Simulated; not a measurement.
LiF:
```xyz
4
Lattice="3.2958 0.0000 0.0000 -1.6479 2.8543 0.0000 0.0000 0.0000 4.0141" Properties=species:S:1:pos:R:3 pbc="T T T"
Li     0.0000     1.9028     3.0106
F      1.6479     0.9514     3.0106
F      0.0000     1.9028     1.0035
Li     1.6479     0.9514     1.0035
```

x, y and z are the axes in which the lattice vectors are written.

### Question
Give the high-frequency dielectric tensor and the Born effective charge tensors of the independent atoms from DFPT, the unnamed program at the PBEsol level (PAW).

### Answer

ε∞:
```
1.93  0.00  0.00
0.00  1.93  0.00
0.00  0.00  1.95
```
Z* of atom 1 (Li), rows: field, columns: displacement, in e:
```
0.97  0.00  0.00
0.00  0.97  0.00
0.00  0.00  1.06
```
Z* of atom 2 (F), rows: field, columns: displacement, in e:
```
-0.97   0.00   0.00
 0.00  -0.97   0.00
 0.00   0.00  -1.06
```

Space group P6_3/mmc. The start of the workflow was typed in or built on a structure type; neither database checked (COD, Materials Project) lists it. It is not the phase usual at ambient conditions (space group No. 225). The PBEsol relaxation kept the symmetry of its start; its stability against distortions is not shown here.

Potentials: the earlier of the program's two PAW sets. The files were generated under PBE; for other functionals the program regenerates the frozen cores, and for LDA and PBEsol the local potential too.
